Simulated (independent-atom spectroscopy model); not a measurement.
**Ion backscattering of YB₂Os**

Material: YB₂Os, density 9.908 g/cm³ (from a DFT-relaxed cell). Calculated for a thin film: kinematic factor at the mean atomic weight, Rutherford cross section in the laboratory frame with L'Ecuyer screening, area = atoms × cross section. Energy loss, isotope splitting and nuclear resonances are left out, resolution is ideal, and atoms about as light as the ion give no peak.

Conditions: 3 MeV ⁷Li ions, scattering angle 120°.

```
energy (keV)  assignment  relative intensity  kinematic factor  cross section (b/sr)
         279           B                0.46            0.0929                0.0298
        2366           Y                26.4            0.7888                  3.46
        2686          Os               100.0            0.8952                  13.1
```

Question: How do the shares of the listed intensity compare with the atomic fractions?

Answer: Os: 78.8 % of the intensity, 25.0 % of the atoms; Y: 20.8 % of the intensity, 25.0 % of the atoms; B: 0.4 % of the intensity, 50.0 % of the atoms. The Rutherford cross section grows roughly as Z².
